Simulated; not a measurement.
Values for one crystal, relaxed and computed with PBE in a plane-wave PAW code; other levels are named.

- Volume per atom: 32.91 Å³
- Band gap: 0.05 eV (direct)
- Conduction-band minimum: at L (4 equivalent valleys)
- Valence-band maximum: at L
- Formation energy from the elements (no fitted shifts): -288 meV/atom

Task: Pick the material that matches.
A) CsSnBr3, cubic perovskite
B) SnTe, rock salt
C) SrO, rock salt
D) KF, rock salt

Result: B, SnTe, rock salt

Space group Fm-3m (rock salt). The PBE relaxation kept the symmetry of its start. The references are the lowest solids computed at this level, not always the standard phases. Scalar-relativistic: spin–orbit coupling is off unless named, which matters more the heavier the elements.

Potentials: the later of the program's two PAW sets.
